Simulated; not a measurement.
TiO$_{2}$ (brookite) in space group Pbca (No. 61; Ti on 8c, O on 8c, O on 8c) under volume change, DFT-PBEsol with PAW potentials, shape and atoms relaxed at each volume.

```csv
V (Å³/atom),E − E(relaxed) (meV/atom),P (GPa),gap on the k-mesh (eV)
9.682,[?],[?],[?]
10.001,28.2,14.84,2.33
10.320,6.7,6.90,2.34
10.639,0.0,0.00,2.35
10.958,6.0,-5.79,2.38
11.278,22.2,-10.26,2.44
11.597,[?],[?],[?]
```

Q: Complete the blanks.

A: 
- 9.682, E − E(relaxed) (meV/atom): 66.0
- 9.682, P (GPa): 22.87
- 9.682, gap on the k-mesh (eV): 2.33
- 11.597, E − E(relaxed) (meV/atom): 45.8
- 11.597, P (GPa): -13.17
- 11.597, gap on the k-mesh (eV): 2.53

Q: What does a third-order Birch–Murnaghan fit to the pressures give for V₀, B₀ and B′?

A: V₀ = 10.65 Å³/atom, B₀ = 196 GPa, B′ = 4.7 over the whole range of volumes. The pressures just either side of the relaxed volume change more steeply than this B₀ implies, so the fit understates the stiffness there.

The PBEsol relaxation kept the symmetry of its start. The run is not spin-polarised.

Potentials: the earlier of the program's two PAW sets. The files were generated under PBE; for other functionals the program regenerates the frozen cores, and for LDA and PBEsol the local potential too.
